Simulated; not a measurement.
**Question.** CsGeI3 in space group R3m (No. 160; Cs on 3a, Ge on 3a, I on 9b) is relaxed with PBE (plane waves, PAW). What lattice parameters of the conventional cell result?

**Answer.** a = 8.505 Å, c = 10.861 Å.

**Question.** Give the free coordinates with the occupied sites.

**Answer.** In one choice of origin and axes:

```tsv
atom	site	symmetry	x	y	z
Cs	3a	3m	0.0000	0.0000	0.5972
Ge	3a	3m	0.0000	0.0000	0.1267
I	9b	.m	0.3287	0.1644	0.2547
```

**Question.** Is it a metal or does it have a gap at this level?

**Answer.** A gap of 1.04 eV, direct.

The workflow started from a Materials Project entry (that database holds measured and hypothetical structures alike); the Crystallography Open Database files this formula in space group No. 160, but the cells were not matched. Its standing as an ambient phase is unchecked. The cell was relaxed with PBE under the symmetry of its start; of distortions, only those at the zone centre were tested. Spin–orbit coupling is left out wherever it is not named.

Potentials: the later of the program's two PAW sets.
